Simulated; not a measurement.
# How much do the gradients of Ba6LiNb2IrCl2O12 depend on the method?

Cell: a computed structure from the Materials Project (it need not be an observed phase), atoms as given.

Space group P3m1 (No. 156); a = 5.9568, c = 15.5582 Å, γ = 120.00°.

```
site  Wyckoff  site symmetry       x       y       z
 Ba1       1a            3m.  0.0000  0.0000  0.3633
 Ba2       1a            3m.  0.0000  0.0000  0.7890
 Ba3       1b            3m.  0.3333  0.6667  0.6356
 Ba4       1b            3m.  0.3333  0.6667  0.8911
 Ba5       1a            3m.  0.0000  0.0000  0.0665
 Ba6       1b            3m.  0.3333  0.6667  0.2328
  Li       1b            3m.  0.3333  0.6667  0.0632
 Nb8       1c            3m.  0.6667  0.3333  0.8179
 Nb9       1c            3m.  0.6667  0.3333  0.1835
  Ir       1c            3m.  0.6667  0.3333  0.0009
Cl11       1b            3m.  0.3333  0.6667  0.4288
Cl12       1a            3m.  0.0000  0.0000  0.5808
 O13       3d            .m.  0.8192  0.6384  0.9131
 O14       3d            .m.  0.9950  0.4975  0.7579
 O15       3d            .m.  0.8279  0.6557  0.2453
 O18       3d            .m.  0.5086  0.0172  0.0883
```

One atom of each set is listed.

First run. The numbers come from a DFT calculation (PBE, plane waves and PAW, scalar-relativistic, 420 eV cutoff, Γ-centred 5×5×2 k-points, Fermi–Dirac smearing 0.02 eV).

```
site  V_zz (10²¹ V/m²)     η
 Ba1            -15.67  0.00
 Ba2             -1.59  0.00
 Ba3            -15.97  0.00
 Ba5              4.55  0.00
 Ba6              7.41  0.00
  Li              0.79  0.00
 Nb8              1.58  0.00
  Ir              9.10  0.00
Cl11              0.35  0.00
Cl12              0.28  0.00
 O13              7.93  0.24
 O14             -2.05  0.78
 O15             -2.22  0.87
 O18              7.99  0.37
```

Second run. The same atoms and settings, except that the functional is r2SCAN and the cutoff is 500 eV.

(1) What does the second run give?

Answers

(1) 

```csv
site,V_zz,η,change of V_zz
Ba1,-16.29,0.00,-0.62
Ba2,-2.14,0.00,-0.55
Ba3,-16.68,0.00,-0.71
Ba5,4.86,0.00,+0.31
Ba6,6.77,0.00,-0.64
Li,0.81,0.00,+0.02
Nb8,1.54,0.00,-0.04
Ir,6.75,0.00,-2.35
Cl11,-0.21,0.00,-0.56
Cl12,-0.052,0.00,-0.33
O13,7.80,0.28,-0.13
O14,-2.02,0.72,+0.03
O15,-2.13,0.78,+0.09
O18,7.85,0.40,-0.14
```

The largest change of V_zz is on Ir, from 9.10 to 6.75. In per cent, |V_zz| changes by -9 to +34 on Ba, +2 on Li, -2 on Nb, -26 on Ir, -4 to -2 on O (all sites that start above 0.5). V_zz changes sign on Cl11 (same axis), Cl12 (same axis). The table leaves out 2 of the 16 sites, with |V_zz| up to 12.82; their tensors move by 0.07 at most along any direction. The statements above cover all sites.

Spin–orbit coupling is left out, which by the program's warning shifts gradients at and beside heavy atoms such as Ir by some per cent, and by up to a factor of two. With these PAW files V_zz is typically within 2 to 3 % of all-electron values, but misses above 10 % occur on Li.
For the first run: The largest force is 0.4 eV/Å, so the atoms aren't at the calculated equilibrium and relaxing them would move these values.
For the second run: The largest force is 0.8 eV/Å, so the atoms aren't at the calculated equilibrium and relaxing them would move these values.

Timing: of two timed runs behind this (inputs of 24 atoms), the shorter took 2.1 min of wall time and the longer 3.9 min, on one thread of Arm Neoverse V1. Launch command: `dft run input.yaml --threads 1 --pin off --max-ram 2560MiB --backend cpu --events-out ev --progress --plain --runs-dir out`. The hosts were shared, and the program was a development build.
